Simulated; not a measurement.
GaN (NiAs type)

```xyz
4
Lattice="2.9687 0.0000 0.0000 -1.4844 2.5710 0.0000 0.0000 0.0000 5.0409" Properties=species:S:1:pos:R:3 pbc="T T T"
Ga     0.0000     0.0000     0.0000
Ga     0.0000     0.0000     2.5205
N      0.0000     1.7140     1.2602
N      1.4844     0.8570     3.7807
```

The slice is a (1 -1 0 0) plane (indices of the conventional cell) through the point (0.333, 0.667, 0.250) (fractional), spanned by u = [110] and v = [001] in vectors of this cell: u (2.97 Å) and v (5.04 Å, at 90° to u). It covers one period; positions are fractions (u, v).

Level of theory: PBEsol (plane waves to 420 eV, PAW, scalar-relativistic). k mesh 13×13×7. These are valence fields of a PAW run, semicore shells included where kept as valence: close to a nucleus they are smooth pseudo fields. GaN was placed on the given prototype; in this space group it isn't among the measured cells at hand, so whether it has been observed is unchecked; the measured ambient cells at hand have space group No. 186 or 216. GaN was relaxed with its symmetry unable to fall.

Three fields on this plane, each scaled to ten steps between its own extremes (0 low, 9 high; the total valence density on a logarithmic scale, the potential cut 8 eV below its top; x marks points blanked near nuclei; v = 0 in the bottom row):

Map A
```
|xxxxx9521259xxxx|
|xxxxx8421248xxxx|
|xxxx963212369xxx|
|xxx97422122479xx|
|9986422222224689|
|6653222xxx222356|
|3322122xxx221223|
|1111122xxx221111|
|0001122222221100|
|0001233343332100|
|0001345666543100|
|0001468999864100|
|0002479xxx974200|
|0002479xxx974200|
|0002479xxx974200|
|0001468999864100|
|0001345666543100|
|0001233343332100|
|0001122222221100|
|1111122xxx221111|
|3322122xxx221223|
|6653222xxx222356|
|9986422222224689|
|xxx97422122479xx|
|xxxx963212369xxx|
|xxxxx8421248xxxx|
|xxxxx9521259xxxx|
|xxxxx9521259xxxx|
```

Map B
```
|xxxxx8654568xxxx|
|xxxxx8654568xxxx|
|xxxx976555679xxx|
|xxx98766666789xx|
|9987767777767789|
|6666667xxx766666|
|4445567xxx765544|
|2234567xxx765432|
|1123467888764321|
|0123467898764321|
|0013568999865310|
|0013578999875310|
|0013579xxx975310|
|0013579xxx975310|
|0013579xxx975310|
|0013578999875310|
|0013568999865310|
|0123467898764321|
|1123467888764321|
|2234567xxx765432|
|4445567xxx765544|
|6666667xxx766666|
|9987767777767789|
|xxx98766666789xx|
|xxxx976555679xxx|
|xxxxx8654568xxxx|
|xxxxx8654568xxxx|
|xxxxx9644469xxxx|
```

Map C
```
|xxxxx5666665xxxx|
|xxxxx5554555xxxx|
|xxxx443222344xxx|
|xxx44300000344xx|
|5655300000003556|
|7765200xxx002567|
|7764200xxx002467|
|7765200xxx002567|
|8775300000003577|
|8876530000035678|
|9887653111356788|
|9998764333467899|
|9999865xxx568999|
|9999875xxx578999|
|9999865xxx568999|
|9998764333467899|
|9887653111356788|
|8876530000035678|
|8775300000003577|
|7765200xxx002567|
|7764200xxx002467|
|7765200xxx002567|
|5655300000003556|
|xxx44300000344xx|
|xxxx443222344xxx|
|xxxxx5554555xxxx|
|xxxxx5666665xxxx|
|xxxxx6777776xxxx|
```

Q: Assign the maps to these fields: electron localisation function (ELF); valence electron density; electrostatic potential energy of an electron, from the cell's mean.

A: A is the electron localisation function (ELF); B is the valence electron density; C is the electrostatic potential energy of an electron, from the cell's mean.
